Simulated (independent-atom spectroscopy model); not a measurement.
# X-ray reflectivity of ZnO / CeO₂ / Ru / Ga₂O₃ / GaAs

Calculated: specular X-ray reflectivity by Parratt recursion with Névot-Croce roughness and Henke factors; no beam divergence or background; θ is the grazing angle of incidence, not 2θ. Photon energy 8047.8 eV; layers from the top.

```
layer  density (g/cm³)  thickness (nm)  roughness of its top (nm)
  ZnO             5.19            43.8                       0.94
 CeO₂             7.02             8.9                       0.55
   Ru            11.55            12.2                       0.68
Ga₂O₃             5.24            17.7                       0.74
 GaAs             5.32       substrate                       0.35
```

(θ (°), log₁₀ R): (0.060, 0.00), (0.070, 0.00), (0.080, 0.00), (0.090, -0.01), (0.100, -0.01), (0.110, -0.01), (0.120, -0.01), (0.130, -0.01), (0.140, -0.01), (0.150, -0.01), (0.160, -0.01), (0.170, -0.01), (0.180, -0.01), (0.190, -0.01), (0.200, -0.02), (0.210, -0.02), (0.220, -0.02), (0.230, -0.02), (0.240, -0.02), (0.250, -0.02), (0.260, -0.03), (0.270, -0.03), (0.280, -0.04), (0.290, -0.04), (0.300, -0.06), (0.310, -0.10), (0.320, -0.43), (0.330, -0.42), (0.340, -0.31), (0.350, -0.84), (0.360, -1.10), (0.370, -0.50), (0.380, -0.52), (0.390, -0.94), (0.400, -1.83), (0.410, -0.89), (0.420, -0.72), (0.430, -0.89), (0.440, -1.55), (0.450, -1.34), (0.460, -0.87), (0.470, -0.79), (0.480, -0.96), (0.490, -1.37), (0.500, -1.37), (0.510, -1.08), (0.520, -1.01), (0.530, -1.14), (0.540, -1.53), (0.550, -2.33)

The reflectivity stays below one half from 0.32° on. Away from its ends the grid shows 5 minima deeper than 0.02 in log₁₀ R, and log₁₀ R is -2.3 at 0.55°.
